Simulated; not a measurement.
Task: SnF4 in space group I4/mmm (No. 139; Sn on 2a, F on 4e, F on 4c) is relaxed with plane-wave PAW LDA. What lattice parameters of the conventional cell result?

Result: a = 4.041 Å, c = 7.568 Å.

Task: Give the free coordinates with the occupied sites.

Result: In one choice of origin and axes:

| atom | site | symmetry | x | y | z |
|---|---|---|---|---|---|
| Sn | 2a | 4/mmm | 0.0000 | 0.0000 | 0.0000 |
| F | 4e | 4mm | 0.0000 | 0.0000 | 0.2487 |
| F | 4c | mmm. | 0.0000 | 0.5000 | 0.0000 |

Task: Is it a metal or does it have a gap at this level?

Result: A gap of 3.34 eV, indirect.

The workflow started from a Materials Project entry (that database holds measured and hypothetical structures alike); the Crystallography Open Database files this formula in space group No. 139, but the cells were not matched. Its standing as an ambient phase is unchecked. The LDA relaxation kept the symmetry of its start; phonons on a q-mesh show no instability. A crystal of weakly bound layers computed without a dispersion correction: the cell and the soft elastic constants depend strongly on that. Spin–orbit coupling is left out wherever it is not named.

Potentials: the later of the program's two PAW sets.
